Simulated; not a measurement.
## IrRh₃: what symmetry allows forces and stress to be

```yaml
crystal:
  lattice:
    - [-1.94358, 1.94358, 3.80551]
    - [1.94358, -1.94358, 3.80551]
    - [1.91322, 1.91322, -3.80551]
  atoms:
    - { symbol: Ir, position: [0.00627, 0.00627, 0.01254] }
    - { symbol: Rh, position: [0.73932, 0.23932, 0.47864] }
    - { symbol: Rh, position: [0.23932, 0.73932, 0.47864] }
    - { symbol: Rh, position: [0.51509, 0.51509, 0.03018] }
```

Level of theory: DFT PBE, scalar-relativistic, plane waves, PAW.

Cutoff 420 eV; k points 14×14×14 on the computed 4-atom cell (Γ-centred); Gaussian smearing, width 0.10 eV; no spin polarisation.

This distorted cell has space group Fmm2, with 4 operations.

Q: Without a calculation: in which directions can each atom feel a force?

A: A force must be left unchanged by every operation that keeps its atom in place, so it lies in the space that those operations leave fixed. Atoms that the group maps onto each other feel forces of one size.
```
atom site symmetry operations at the site equivalent to atom allowed force (Cartesian)
 Ir1            mm2                       4                   1   along (0.71, 0.71, 0.00)
 Rh2            ..2                       2                   2   along (0.71, 0.71, 0.00)
 Rh3            ..2                       2                   2   along (0.71, 0.71, 0.00)
 Rh4            mm2                       4                   4   along (0.71, 0.71, 0.00)
```

That leaves 3 independent force components of 12, tied by 1 condition that the forces sum to zero, so 2 remain. A relaxation in this cell that keeps the symmetry moves the atoms in these directions alone.

Q: And the stress tensor?

A: It must be invariant under the point group, which leaves 3 independent components: yz, xz vanish; xx = yy.

Q: Do the computed values obey this?

A: Yes. Forces (eV/Å):
```
Ir1 -0.247 -0.247  0.000
Rh2  0.544  0.544  0.000
Rh3  0.544  0.544  0.000
Rh4 -0.841 -0.841  0.000
```

Stress (GPa, compression positive, xx yy zz yz xz xy): -0.70 -0.70 3.88 0.00 0.00 3.09. The program imposes the same operations on density, forces and stress, so this confirms the analysis and is no independent test of the calculation.

Spin–orbit coupling is left out, which can shift energies with elements as heavy as these.

Time and hardware: the PBE single point behind this (4 atoms in its input) took 3.2 min on one thread (processor not recorded). The program was a development build.
